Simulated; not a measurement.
Na₂CO₃ in space group C2/m (No. 12; Pearson symbol mS24) under volume change, plane-wave PAW r²SCAN, shape and atoms relaxed at each volume.

| V (Å³/atom) | E − E(relaxed) (meV/atom) | P (GPa) | gap on the k-mesh (eV) |
|---|---|---|---|
| 10.217 | 16.8 | 5.94 | 5.38 |
| 10.554 | 7.0 | 3.55 | 5.20 |
| 10.891 | [?] | [?] | [?] |
| 11.228 | 0.0 | 0.01 | 4.84 |
| 11.564 | [?] | [?] | [?] |
| 11.901 | 5.1 | -2.26 | 4.49 |
| 12.238 | 10.8 | -3.04 | 4.33 |

**Question.** What belongs in the gaps?

**Answer.** 
- 10.891, E − E(relaxed) (meV/atom): 1.6
- 10.891, P (GPa): 1.60
- 10.891, gap on the k-mesh (eV): 5.02
- 11.564, E − E(relaxed) (meV/atom): 1.4
- 11.564, P (GPa): -1.26
- 11.564, gap on the k-mesh (eV): 4.67

**Question.** What does a third-order Birch–Murnaghan fit give for V₀, B₀ and B′?

**Answer.** V₀ = 11.23 Å³/atom, B₀ = 46.8 GPa, B′ = 6.3.

**Question.** How does the gap respond to pressure near equilibrium?

**Answer.** dE_g/d ln V ≈ -5.9 eV, so dE_g/dP = −(dE_g/d ln V)/B₀ ≈ 130 meV/GPa (for the gap sampled on this mesh).

The first step of the workflow began from a Materials Project structure, measured or hypothetical; the Crystallography Open Database files this formula in space group No. 12, but the cells were not matched. Whether it is the stable phase at ambient conditions was not checked. The cell was relaxed with r²SCAN under the symmetry of its start; whether a distortion lowers the energy is not shown.

Potentials: the later of the program's two PAW sets.
